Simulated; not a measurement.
Unnamed-code input:

Unnamed-code input:
```yaml
crystal:
  lattice:
    - [1.7922879657, 1.0347779395, 6.06140229]
    - [-1.7922879657, 1.0347779395, 6.06140229]
    - [0.0, -2.0695558789, 6.06140229]
  atoms:
    - { symbol: B, position: [0.0059607662, 0.0059607662, 0.0059607662] }
    - { symbol: As, position: [0.8889796765, 0.8889796765, 0.8889796765] }
    - { symbol: Si, position: [0.4926029347, 0.4926029347, 0.4926029347] }
    - { symbol: Si, position: [0.3624236226, 0.3624236226, 0.3624236226] }
kpoints:
  mp_grid: { grid: [13, 13, 13] }
basis: { xc_grid: 2 }
hamiltonian:
  xc: pbe
  pseudopotentials: { paw: { folder: ./paw }, kind: paw }
scf:
  occupations: { method: gaussian, width: 0.05 }
relax:
  f_tol: 0.01
  max_steps: 60
  cell: { stress_tol: 0.015 }
output: { eigenvalues: true }
```

Output (shortened):

```
Relaxation: its limit of steps is 60 (relax.max_steps)
basis.fft_grid_basis auto: the FFT boxes are laid along the combinations [[1, 0, -1], [0, 1, -1], [0, 0, 1]] of the cell's own vectors, 3.585, 3.585 and 6.405 …
Pseudopotentials: kind: paw
Pseudopotential: B, paw, valence charge 3
Pseudopotential: As, paw, valence charge 15
Pseudopotential: Si, paw, valence charge 4
Functional definition: PBE
Crystal: 4 atoms, lattice volume = 67.450 Å³
Basis set: ecut = 420 eV, 1299 PW (Γ), FFT grids on a1−a3, a2−a3, a3, exchange–correlation on 48×48×90 points (8 copies of the dense FFT grid, shifted against one another)
Bands: 17, of which v1, the nominal top of the filled ones, is band 13 counted from 1 (12 counted from 0)
Symmetry: 6 space group operations
Space group: R3m (ITA 160), of the structure as read, at distance tolerance 4.1e-5 Å
k-points: 231 of 2197 (time reversal used)
Initial density: superposition of atomic densities (chi_scale 0.1, normalization cell, long waves kept (reshape's long-wave potential 0.06 eV rms))
Initial wavefunctions: pseudopotential atomic-orbital guess
Eigensolver: davidson
Functional: x = pbe(κ = 0.804, μ = 0.2195149727645171), c = pbe(β = 0.06672455060314922)
all-band conjugate gradients solve this SCF's bands
SCF 1 converged in 9 iterations: F = -6283.160821 eV  dr2 = 2.30e-8
relax step   1: F+E_penalty+E_count = -6283.16082133 eV  Δ(F+E_penalty+E_count) = +0.000e0 eV  max|allowed force component| = 8.662e-3 eV/Å  Δτ_max = 0.0000 Å  P = +0.009 GPa  Ω = 67.450 Å³  (9 SCF iters, dr2 threshold 1.00e-7 eV, accepted)
density extrapolation: transplant  |δρ|_rms = 4.405e-2 e/Å³  SAD shift = 1.987e-3 e/Å³
Crystal: 4 atoms, lattice volume = 67.454 Å³
Initial density: handed on by an earlier stage of this run
Initial wavefunctions: those handed on with the density
SCF 2 converged in 5 iterations: F = -6283.160825 eV  dr2 = 1.62e-9
relax step   2: F+E_penalty+E_count = -6283.16082451 eV  Δ(F+E_penalty+E_count) = -3.185e-6 eV  max|allowed force component| = 7.520e-3 eV/Å  Δτ_max = 0.0007 Å  P = -0.004 GPa  Ω = 67.454 Å³  energy of the carried Pulay correction = -2.242e-7 eV  (5 SCF …
density extrapolation: transplant  |δρ|_rms = 4.404e-2 e/Å³  SAD shift = 4.938e-4 e/Å³
Crystal: 4 atoms, lattice volume = 67.451 Å³
SCF 3 converged in 5 iterations: F = -6283.160829 eV  dr2 = 3.63e-10
relax step   3: F+E_penalty+E_count = -6283.16082853 eV  Δ(F+E_penalty+E_count) = -4.017e-6 eV  max|allowed force component| = 5.609e-4 eV/Å  Δτ_max = 0.0004 Å  P = +0.002 GPa  Ω = 67.451 Å³  energy of the carried Pulay correction = +2.018e-7 eV  (5 SCF …
Crystal: 4 atoms, lattice volume = 67.451 Å³
Initial wavefunctions: pseudopotential atomic-orbital guess (no wavefunctions were taken with the density)
SCF 4 converged in 7 iterations: F = -6283.160829 eV  dr2 = 8.13e-13
relax step   4: F+E_penalty+E_count = -6283.16082874 eV  Δ(F+E_penalty+E_count) = -2.106e-7 eV  max|allowed force component| = 5.593e-4 eV/Å  Δτ_max = 0.0000 Å  P = +0.002 GPa  Ω = 67.451 Å³  stress off target by 4.38e-3 GPa  SCF on the basis re-selected at …
SCF converged after 7 iterations
Stability not checked: this state was not tested for a lower state beside it, because too few of the mixer's solves of this state at the end of the SCF gave a …
Free energy (F): -6283.160829 eV
Harris-Foulkes:  -6283.160829 eV  (|F-HF|=3.64e-12)
Internal energy: -6283.160430 eV  (E = F + TS)
E sigma→0 (E₀):  -6283.160629 eV
Entropy (-TS):   -0.000399 eV (-0.100 meV/atom)
Fermi energy:    8.318107 eV
--- Per-component energies (eV) ---
  E_band       = -242.565700
  E_kinetic    = 225.663485
  E_local      = -2645.315820  (includes V_loc(G=0)·N_el)
  E_nonlocal   = -339.078128
  E_hartree    = 1420.962072
  E_xc         = -215.543716
  E_vxc        = -207.139081  (∫ρ·V_xc dr)
  E_paw        = -3114.914399  (= ΣΔE_a)
  E_vpaw       = -118.620383  (= ΣTr[D̂ρ^β])
  E_aug_tail   = 0.000074  (compensation charges beyond the density's cutoff)
  E_ewald      = -1614.933997
  E_smearing   = -0.000399  (= −TS)
  E_closure    =  0.000000  (closes the sum)
  Σ components = -6283.160829   (vs F -6283.160829, Δ=0.00e0)
--- Forces (eV/Å), atoms counted from 1 ---
  atom   1  B      0.00000000     0.00000000     0.00024901
  atom   2  As     0.00000000     0.00000000    -0.00026427
  atom   3  Si     0.00000000     0.00000000     0.00055928
  atom   4  Si     0.00000000     0.00000000    -0.00054394
  max |Σ_I F_I| component: 7.54e-8 eV/Å
--- Stress (GPa, compression-positive) ---
        0.000706       0.000000       0.000000
        0.000000       0.000706       0.000000
        0.000000       0.000000       0.004382
  P = ⅓ Tr σ = 0.0019 GPa (0.019 kbar)
  The stress holds the Pulay correction. Without it, at fixed plane waves, as pw.x and ABINIT print it: P = -0.0322 GPa
  The stress includes an estimate of the error left by incomplete SCF convergence (largest component  0.0000 GPa; it does not cover the PAW one-centre terms).
--- Band table (eV; the first three rows and the last of 231) ---
  k-point 0: bands = ["-28.0407", "-28.0407", "-28.0069", "-28.0062", "-28.0062", "-6.2703", "-1.9736", "-0.1821", "6.5354", "6.5354", "7.9244", "8.4195", "8.4195", "9.6485", "10.5208", "10.8445", "10.8445"]
  k-point 1: bands = ["-28.0407", "-28.0404", "-28.0068", "-28.0063", "-28.0063", "-6.1938", "-1.9123", "-0.1127", "5.8801", "6.3986", "7.7364", "7.8787", "8.1815", "10.0534", "10.5661", "11.0365", "11.1652"]
  k-point 2: bands = ["-28.0408", "-28.0395", "-28.0068", "-28.0063", "-28.0062", "-5.9673", "-1.7321", "0.0799", "4.6346", "6.0657", "6.6657", "7.3946", "7.6951", "10.1294", "10.6173", "11.6235", "11.8583"]
  k-point 230: bands = ["-28.0407", "-28.0404", "-28.0068", "-28.0063", "-28.0063", "-6.0482", "-3.0038", "3.0693", "3.5766", "6.0364", "6.4668", "7.5441", "7.9119", "10.6104", "11.1535", "11.6202", "11.9081"]
  band table: 17 of 17 bands, residual norms ≤ 1.0e-3 eV
--- Relaxed structure (3 steps of the walk, 3 accepted, 1 SCFs on fresh bases) ---
  F+E_penalty+E_count = -6283.16082874 eV   max|allowed force component| = 5.593e-4 eV/Å   (the final SCF, on the basis selected at the relaxed cell)
to start a new deck from the relaxed geometry:
  cell:  # Å, volume = 67.4506 Å³
    - [1.7920717379597468, 1.0346531003348516, 6.0629557411764115]
    - [-1.7920717379597468, 1.0346531003348516, 6.0629557411764115]
    - [0.0, -2.06930620061969, 6.062955741184946]
  atoms:
    - { symbol: B, position: [0.005931063779736662, 0.005931063779736662, 0.005931063779736662] }
    - { symbol: As, position: [0.8890080361137432, 0.8890080361137432, 0.8890080361137431] }
    - { symbol: Si, position: [0.4925991953149806, 0.4925991953149806, 0.4925991953149804] }
    - { symbol: Si, position: [0.36242870479153894, 0.36242870479153894, 0.3624287047915389] }
```

Cost: about 120 core-seconds (a rough figure) on shared cores.

The start of the workflow was typed in or built on a structure type; neither database checked (COD, Materials Project) lists it. Its standing as an ambient phase is unchecked. The PBE relaxation kept the symmetry of its start; whether a distortion lowers the energy is not shown. Spin–orbit coupling is left out wherever it is not named.

Potentials: the earlier of the program's two PAW sets.

The unnamed code is a plane-wave DFT program.
